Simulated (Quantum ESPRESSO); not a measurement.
```yaml
crystal:
  lattice:
    - [4.03980, 0.00000, 0.00000]
    - [0.00000, 4.03980, 0.00000]
    - [0.00000, 0.00000, 6.96970]
  atoms:
    - { symbol: F, position: [0.00000, 0.00000, 0.00000] }
    - { symbol: F, position: [0.50000, 0.50000, 0.00000] }
    - { symbol: La, position: [0.50000, 0.00000, 0.23204] }
    - { symbol: La, position: [0.00000, 0.50000, 0.76796] }
    - { symbol: S, position: [0.50000, 0.00000, 0.64974] }
    - { symbol: S, position: [0.00000, 0.50000, 0.35026] }
```
The cell was made here from an entry of the Crystallography Open Database (unchecked): atoms relaxed with PBE in the measured cell (PBE without dispersion, pw.x of a modified build of Quantum ESPRESSO, symmetry kept).  Stability against distortions was not tested. The run has no spin polarisation.

A lattice sum over point charges, one formal value an element (La +3, S -2, F -1), with no Sternheimer factor, costs far less than a self-consistent run. Taken along the main axis of each site's self-consistent tensor, it gives:

```csv
site,"V along that axis, point charges (a.u.)"
"F (atoms 1, 2)",0.008
"La (atoms 3, 4)",-0.004
"S (atoms 5, 6)",-0.007
```

Q: How do the values of PBE PAW (JTH datasets; density from pw.x of Quantum ESPRESSO, gradients reconstructed from it by a script) compare?

A: 
| site | Vzz, PAW (a.u.) | PAW over point charges |
|---|---|---|
| F | 0.146 | 19 |
| La | 0.097 | -25 |
| S | -0.263 | 37 |
Along that axis the sign differs on La.  Cores are frozen. Against all-electron runs on small test molecules, this scheme's |Vzz| missed by −6 to +4 % (−29 % in KF) on F, −3 % on S. La had no test against all-electron runs. Spin–orbit coupling is left out, a limit on La.
